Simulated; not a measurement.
With DFT-r²SCAN with PAW potentials, Zr$_{2}$Si in the tetragonal phase (I4/mcm; Zr on 8h, Si on 4a) relaxes to a = 6.631 Å, c = 5.296 Å. Against the elements it lies at -0.83 eV/atom, with no fitted shifts.

Electronic character: metallic (no gap).

The workflow started from a Materials Project entry (that database holds measured and hypothetical structures alike); the Crystallography Open Database files this formula in space group No. 140, but the cells were not matched. Whether it is the stable phase at ambient conditions was not checked. Symmetry was held in the r²SCAN relaxation; its stability against distortions is not shown here. No spin polarisation was allowed. The references are the lowest solids computed at this level, not always the standard phases. Scalar-relativistic: spin–orbit coupling is off unless named, which matters more the heavier the elements.

Potentials: the earlier of the program's two PAW sets. The files were generated under PBE; for other functionals the program regenerates the frozen cores, and for LDA and PBEsol the local potential too.
